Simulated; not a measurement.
BAs:
```
CELL_PARAMETERS angstrom
      3.32894     0.00000     0.00000
     -1.66447     2.88295     0.00000
      0.00000     0.00000     5.51371
ATOMIC_POSITIONS crystal
  B  0.33333 0.66667 0.37453
  B  0.66667 0.33333 0.87453
  As 0.33333 0.66667 0.00047
  As 0.66667 0.33333 0.50047
```

Cartesian axes are those of the cell as given.

Question: Give the high-frequency dielectric tensor and the Born effective charge tensors of the independent atoms from DFPT, the unnamed program at the LDA level (PAW).

Answer: 
ε∞:
```
9.31  0.00  0.00
0.00  9.31  0.00
0.00  0.00  10.1
```
Z* of atom 1 (B), rows: field, columns: displacement, in e:
```
-0.56   0.00   0.00
 0.00  -0.56   0.00
 0.00   0.00  -0.56
```
Z* of atom 3 (As), rows: field, columns: displacement, in e:
```
0.56  0.00  0.00
0.00  0.56  0.00
0.00  0.00  0.56
```

Space group P6_3mc (wurtzite). The first step of the workflow began from a Materials Project structure, measured or hypothetical; the Crystallography Open Database copy checked does not list it. It is not the phase usual at ambient conditions (space group No. 216). The LDA relaxation kept the symmetry of its start; phonons on a q-mesh show no instability. Spin–orbit coupling is left out wherever it is not named.

Potentials: the later of the program's two PAW sets.
